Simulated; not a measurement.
**Structure search for SrBr₃**

Method: DFT PBE, scalar-relativistic, plane waves, PAW. All cells share a 420 eV cutoff and Γ-centred k meshes spaced at most about 0.3 Å⁻¹ (about 0.25 or finer for metals, 2π included). No spin polarisation.

Energies over the elements count from the elements' standard structures at the same level, with no fitted energy shifts. The references include crystalline Br.

Temperature and zero-point effects are left out. Only the structures computed here compete, so a lower one can exist. For metals, differences of a few meV/atom aren't resolved. In P4/mmm, Fm-3m, Pm-3m an odd number of electrons in the primitive cell allows no gap without spin; a larger cell or a magnetic state could open one. A magnetic state wasn't ruled out in cells without spin, among them Pm-3n, P6_3/mmc, P4/mmm, Fm-3m, Pm-3m. The reference form of Br is held partly by dispersion forces, which this level lacks.

Invented guesses and database cells were relaxed alike, and ends that match in structure were merged. ΔE counts from the first row. Coordination counts Br atoms around Sr (those within 1.25 times the shortest such distance or 1.15 times the sum of covalent radii; a plus sign parts nearer from farther groups). The ends were matched against large subsets of the Crystallography Open Database and the Materials Project, so a missing match doesn't prove that a structure is unreported.

| # | reached from | type and space group | atoms | Å³/atom | coordination | ΔE (meV/atom) | gap on mesh (eV) | in databases |
| --- | --- | --- | --- | --- | --- | --- | --- | --- |
| 1 | A15 type (Pm-3n) | Pm-3n (No. 223) | 8 | 28.7 | Sr 12 | 0 | 0.00 | no match |
| 2 | a Materials Project cell | P6_3/mmc (No. 194) | 8 | 29.5 | Sr 12 | 152 | 0.00 | Materials Project |
| 3 | Cu3Pd type (P4/mmm) | P4/mmm (No. 123) | 4 | 29.5 | Sr 12 | 197 | 0.00 | no match |
| 4 | CaEu3 type (Fm-3m) | BiF3 (D0_3), Fm-3m (No. 225) | 4 | 30.0 | Sr 8+6 | 202 | 0.00 | no match |
| 5 | Cu3Au (L1_2) type (Pm-3m) | Pm-3m (No. 221) | 4 | 29.6 | Sr 12 | 202 | 0.00 | no match |

The lowest: Space group Pm-3n (No. 223), cubic, a = 6.122 Å. Sr has 12 Br at 3.42 Å; Br has 2 Br at 3.06 Å, 4 Sr at 3.42 Å and 8 Br at 3.75 Å. Its energy over the elements is −1.44 eV/atom. Whether it is stable depends on the other phases of the system, which aren't compared here. It is an invented cell; the lowest one relaxed from a database has space group P6_3/mmc (No. 194) and lies 152 meV/atom higher.

```yaml
crystal:
  lattice:
    - [6.12165, 0.00000, 0.00000]
    - [0.00000, 6.12165, 0.00000]
    - [0.00000, 0.00000, 6.12165]
  atoms:
    - { symbol: Sr, position: [0.00000, 0.00000, 0.00000] }
    - { symbol: Sr, position: [0.50000, 0.50000, 0.50000] }
    - { symbol: Br, position: [0.00000, 0.50000, 0.25000] }
    - { symbol: Br, position: [0.00000, 0.50000, 0.75000] }
    - { symbol: Br, position: [0.25000, 0.00000, 0.50000] }
    - { symbol: Br, position: [0.75000, 0.00000, 0.50000] }
    - { symbol: Br, position: [0.50000, 0.75000, 0.00000] }
    - { symbol: Br, position: [0.50000, 0.25000, 0.00000] }
```

The second: Space group P6_3/mmc (No. 194), hexagonal, a = 6.704 Å, c = 6.072 Å. Sr has 6 Br at 3.35 Å and 6 Br at 3.57 Å; Br is surrounded by 8 Br at 3.26–3.63 Å, 2 Sr at 3.35 Å and 2 Sr at 3.57 Å. Counting Br atoms around Sr, the first and the second both have Sr 12. Cells relaxed within their symmetry can be saddle points.

Space group P6_3/mmc (No. 194). a = 6.704 Å, b = 6.704 Å, c = 6.072 Å, α = 90.00°, β = 90.00°, γ = 120.00°
```
atom  site  symmetry       x       y       z
  Sr    2d      -6m2  0.6667  0.3333  0.2500
  Br    6h       mm2  0.3429  0.1714  0.7500
```

Some structure types and database cells were kept out of the candidates from the start, so a known form may be missing.
